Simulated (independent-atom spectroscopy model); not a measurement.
Electron backscattering and penetration of LuNi₂B₂C

Material: LuNi₂B₂C, density 8.545 g/cm³ (from a DFT-relaxed cell). Simulated by single-scattering Monte Carlo in a thick homogeneous target (6000 tracks per energy, so values carry statistical noise): Dirac partial-wave elastic cross sections of free atoms and continuous slowing down by the Joy-Luo formula, without straggling or secondary electrons. Tracks are followed down to 3 % of the beam energy or 100 eV, whichever is larger.

Beam tilt 0° from the normal.

```csv
beam (keV),backscatter coefficient,mean exit energy / beam energy,depth holding 99 % of tracks (nm),median deposition depth (nm),radius holding 90 % of exits (nm)
2,0.34,0.70,35,10,15
10,0.34,0.72,360,110,190
25,0.37,0.72,1600,460,840
```

Run: 0.88 s of CPU time on 1 thread of Intel(R) Xeon(R) Processor @ 2.60GHz (shared host), peak memory 0.87 GiB.
